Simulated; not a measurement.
One crystal and one scan (energy against volume) at two levels, r2SCAN (plane waves to 500 eV, PAW, scalar-relativistic) and PBE (plane waves to 420 eV, PAW, scalar-relativistic), each from its own relaxed cell and on its own mesh. The cell shown is that of r2SCAN.

CoPdO$_{2}$ (delafossite type, space group R-3m)

```
CoPdO2
1.0
    1.41288     0.81572     5.91810
   -1.41288     0.81572     5.91810
    0.00000    -1.63145     5.91810
Pd Co O
1 1 2
Direct
  0.00000   0.00000   0.00000
  0.50000   0.50000   0.50000
  0.11264   0.11264   0.11264
  0.88736   0.88736   0.88736
```

E(V) scan at fixed shape, V₀ the volume above. The atoms relax within the cell's symmetry.

Energies are smeared free energies. CoPdO2 is run without spin polarisation and with no Hubbard U. CoPdO2, usually written PdCoO2, is a known metallic delafossite; its cell was built from the prototype and relaxed. CoPdO2 was relaxed with its symmetry unable to fall. With the shape held, the modulus is that of even scaling; a crystal free to change shape is softer. Percentages come from the unrounded values. Both scans cover V/V₀ from 0.900 to 1.100.

Results of r2SCAN:

| Property | Result |
|---|---|
| Lattice constant a (Å) | 2.826 |
| Lattice constant c (Å) | 17.75 |
| Relaxed volume (Å³/atom) | 10.23 |
| Pressure at the smallest volume (GPa) | 32.0 |
| Energy cost of the largest compression (meV/atom) | 92 |
| Energy cost of the largest expansion (meV/atom) | 62 |
| Bulk modulus at fixed cell shape B₀ (third-order Birch-Murnaghan fit) (GPa) | 234.6 |
| Pressure for 5 % compression (fit) (GPa) | 13.6 |

Task: What does PBE give for the same quantities?

Result: 
```
quantity                                                                       PBE     r2SCAN − PBE
---------------------------------------------------------------------------  -----  ---------------
Lattice constant a (Å)                                                       2.862  -0.036 (-1.3 %)
Lattice constant c (Å)                                                       17.83   -0.08 (-0.4 %)
Relaxed volume (Å³/atom)                                                     10.54   -0.31 (-2.9 %)
Pressure at the smallest volume (GPa)                                         28.4     +3.6 (+13 %)
Energy cost of the largest compression (meV/atom)                               84        +8 (+9 %)
Energy cost of the largest expansion (meV/atom)                                 56       +6 (+10 %)
Bulk modulus at fixed cell shape B₀ (third-order Birch-Murnaghan fit) (GPa)  207.1    +27.5 (+13 %)
Pressure for 5 % compression (fit) (GPa)                                      12.1     +1.5 (+13 %)
```

r2SCAN gives the higher value for: pressure at the smallest volume; energy cost of the largest compression; energy cost of the largest expansion; bulk modulus at fixed cell shape B₀; pressure for 5 % compression. r2SCAN gives the lower value for: lattice constant a; lattice constant c; relaxed volume.

(A scan under strain: stresses follow from slopes of the energy per volume, elastic moduli from its curvatures.)
